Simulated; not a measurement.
Relaxed Mg₂Ge (anti-fluorite):

```
CELL_PARAMETERS angstrom
      0.00000     3.21058     3.21058
      3.21058     0.00000     3.21058
      3.21058     3.21058     0.00000
ATOMIC_POSITIONS crystal
  Ge 0.00000 0.00000 0.00000
  Mg 0.25000 0.25000 0.25000
  Mg 0.75000 0.75000 0.75000
```

In each cell atom 2 (Mg, nearest neighbour Ge at 2.780 Å; its periodic images, 4.5 Å or more away, move with it) moves by s·(0.577, 0.577, 0.577) (along Cartesian [111]), the rest being held.

Computed with PBE (plane waves to 420 eV, PAW, scalar-relativistic). k mesh 7×7×7 (Γ-centred), Fermi-Dirac smearing 0.05 eV. The energy includes the smearing's −TS. As the smearing reaches across the gap at some points, energies and forces of such displacements shift with the k mesh and the smearing. Mg2Ge was relaxed with its symmetry unable to fall. The PAW data are the program's earlier set. ΔE is measured from the undisplaced structure. The last digit holds for this mesh only.

```json
[
 {"s (Å)": "-0.560", "ΔE (meV/cell)": "969.3"},
 {"s (Å)": "-0.448", "ΔE (meV/cell)": "withheld"},
 {"s (Å)": "-0.336", "ΔE (meV/cell)": "284.5"},
 {"s (Å)": "-0.224", "ΔE (meV/cell)": "115.5"},
 {"s (Å)": "-0.112", "ΔE (meV/cell)": "26.5"},
 {"s (Å)": "0.000", "ΔE (meV/cell)": "0.0"},
 {"s (Å)": "0.112", "ΔE (meV/cell)": "22.5"},
 {"s (Å)": "0.224", "ΔE (meV/cell)": "83.1"},
 {"s (Å)": "0.336", "ΔE (meV/cell)": "172.5"},
 {"s (Å)": "0.448", "ΔE (meV/cell)": "282.4"},
 {"s (Å)": "0.560", "ΔE (meV/cell)": "405.5"}
]
```

Problem. Fit a polynomial form (powers 2, 3, 4) to the given rows and predict ΔE at s = -0.448.

Solution. Least squares on the 10 given rows: ΔE = (1948)·s² + (-1594)·s³ + (783.4)·s⁴, in meV/cell with s in Å; root-mean-square residual 2.62 meV/cell. At -0.448 the fit gives 565.9 meV/cell; the calculation gives 557.6 meV/cell, so the interpolation is off by 8.3 (+1.5 %). The quadratic term alone would give 391.0 meV/cell.

(A displaced cell: forces are minus the slopes of the energy, force constants its curvatures, and phonons follow from these.)
